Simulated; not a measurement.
Question: SiNi2 in space group P6_3/mmc (No. 194; Si on 2d, Ni on 2c, Ni on 2a) is relaxed with r²SCAN in a plane-wave PAW code. What lattice parameters of the conventional cell result?

Answer: a = 3.870 Å, c = 4.927 Å.

Question: Is it a metal or does it have a gap at this level?

Answer: No gap at this level.

The first step of the workflow began from a Materials Project structure, measured or hypothetical; the Crystallography Open Database files this formula in space group No. 194, but the cells were not matched. Its standing as an ambient phase is unchecked. The cell was relaxed with r²SCAN under the symmetry of its start; whether a distortion lowers the energy is not shown. The run is not spin-polarised.

Potentials: the later of the program's two PAW sets.
